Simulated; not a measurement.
The relaxed structure here is a generated cell of SiRu3: the first start was made by a random draw of sites in a space group, and the end was not matched to a known phase here, so it may be hypothetical.

A relaxed structure of SiRu3. Space group R32 (No. 155). Calculation: r2SCAN (plane waves to 500 eV, PAW, scalar-relativistic).

```cif
data_Ru3Si
_chemical_formula_sum 'Ru3 Si1'
_space_group_name_H-M_alt 'P 1'
_space_group_IT_number 1
_cell_length_a 3.76570
_cell_length_b 3.76570
_cell_length_c 3.76570
_cell_angle_alpha 89.545
_cell_angle_beta 89.545
_cell_angle_gamma 89.545
loop_
_space_group_symop_operation_xyz
  'x, y, z'
loop_
_atom_site_label
_atom_site_type_symbol
_atom_site_fract_x
_atom_site_fract_y
_atom_site_fract_z
_atom_site_occupancy
Ru1 Ru 0.50000 0.97843 0.02157 1
Ru2 Ru 0.02157 0.50000 0.97843 1
Ru3 Ru 0.97843 0.02157 0.50000 1
Si1 Si 0.50000 0.50000 0.50000 1
```

| Item | Value |
|---|---|
| Volume per atom | 13.35 Å³ |
| Density | 10.30 g/cm³ |
| Band gap | no gap (metallic) |
| Density of states at the Fermi level | about 1.3 states/eV/atom (0.05 eV Fermi–Dirac broadening, 12×12×12 k-mesh) |
| Shortest distances | Ru–Si 2.54 Å; Ru–Ru 2.56 Å |
| k-mesh | 12×12×12 |

Band energies at high-symmetry points (eV from the Fermi level; labels of this space group; no spin-orbit coupling), from −5 eV up to 2.4 eV:

| point | energies |
|---|---|
| Γ | -1.48 -1.48 -1.44 -1.00 -0.36 -0.36 0.64 0.64 2.23 2.25 |
| T | -3.14 -2.99 -2.99 -2.75 -2.75 -2.58 -1.33 -1.33 -1.33 -0.50 -0.50 0.95 1.88 1.88 2.19 |
| H2 | -3.14 -3.00 -3.00 -2.75 -2.75 -2.58 -1.33 -1.33 -1.32 -0.50 -0.50 0.95 1.88 1.88 2.18 |
| H0 | -3.14 -3.00 -3.00 -2.75 -2.75 -2.58 -1.33 -1.33 -1.32 -0.50 -0.50 0.95 1.88 1.88 2.18 |
| L | -4.89 -4.70 -3.30 -2.67 -2.53 -2.31 -1.95 -1.44 -0.87 -0.56 -0.08 0.90 |
| S0 | -3.98 -3.85 -3.61 -3.10 -2.62 -2.30 -1.49 -1.29 -1.10 -0.72 -0.27 0.11 0.23 |
| S2 | -3.98 -3.85 -3.61 -3.10 -2.62 -2.30 -1.49 -1.29 -1.10 -0.72 -0.27 0.11 0.23 |
| F | -3.98 -3.85 -3.61 -3.10 -2.62 -2.30 -1.49 -1.29 -1.10 -0.72 -0.27 0.11 0.23 |

The calculation was run without spin polarisation, so it does not test for magnetism.

The run could not lower the symmetry of its start; a shaken copy of this end point relaxes with r2SCAN to Pmm2 (No. 25), 0.02 eV/atom lower.
